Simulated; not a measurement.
SiO2:
```cif
data_O8Si4
_chemical_formula_sum 'Si4 O8'
_space_group_name_H-M_alt 'Pbcn'
_space_group_IT_number 60
_space_group_name_Hall '-P 2n 2ab'
_cell_length_a 4.08159
_cell_length_b 5.04083
_cell_length_c 4.49592
_cell_angle_alpha 90.000
_cell_angle_beta 90.000
_cell_angle_gamma 90.000
loop_
_atom_site_label
_atom_site_type_symbol
_atom_site_symmetry_multiplicity
_atom_site_Wyckoff_symbol
_atom_site_fract_x
_atom_site_fract_y
_atom_site_fract_z
_atom_site_occupancy
Si1 Si 4 c 0.00000 0.15209 0.25000 1
O1 O 8 d 0.26841 0.38284 0.08016 1
```

Relaxed with PBEsol.

Problem. Decompose the optical modes at the zone centre into irreducible representations, and say which are infrared and Raman allowed.

Solution. Point group mmm: Γ_opt = 4Ag + 4Au + 5B1g + 4B1u + 4B2g + 3B2u + 5B3g + 4B3u. Infrared: B1u, B2u, B3u. Raman: Ag, B1g, B2g, B3g.

Problem. Assign frequencies (DFPT, the unnamed program at the PBEsol level (PAW); without the LO–TO term).

Solution. B3g 343, B1u 363, Ag 366, B3g 388, B1g 389, B3u 435, B3u 446, B2u 479, B1g 480, Au 483, Ag 491, B1u 498, B1g 512, B2g 530, Au 534, Ag 550, B3g 596, B1u 608, B2g 624, B1g 633, B3u 640, B2u 660, Au 677, B2g 712, B3u 715, B3g 732, B1u 741, Ag 775, Au 777, B2u 780, B3g 833, B1g 860, B2g 902 cm⁻¹.

Subscripts of B labels follow the axes of the standard setting.

The workflow started from a Materials Project entry (that database holds measured and hypothetical structures alike); the Crystallography Open Database copy checked does not list it. It is not the phase usual at ambient conditions (space group No. 92, 152, 154). The cell was relaxed with PBEsol under the symmetry of its start; phonons on a q-mesh show no instability.

Potentials: the later of the program's two PAW sets.
